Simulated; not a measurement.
Question: Monolayer CuW (Pmmm in the vacuum cell, 2 atoms; Cu with 6 neighbours, W with 6 neighbours) is relaxed with the unnamed program at the PBE level (PAW). What in-plane lattice and thickness result?

Answer: a = 2.424 Å, b = 4.582 Å; 0.00 Å between the outermost nuclei.

Electronic character: metallic. Work function: 5.22 eV.

The layer was typed in or built on a layer type; whether it exists free-standing was not checked. It is flat by the symmetry kept. The cell was relaxed with PBE under the symmetry of its start; whether a distortion lowers the energy is not shown. No spin polarisation was allowed. Scalar-relativistic: spin–orbit coupling is off unless named, which matters more the heavier the elements.

Potentials: the later of the program's two PAW sets.
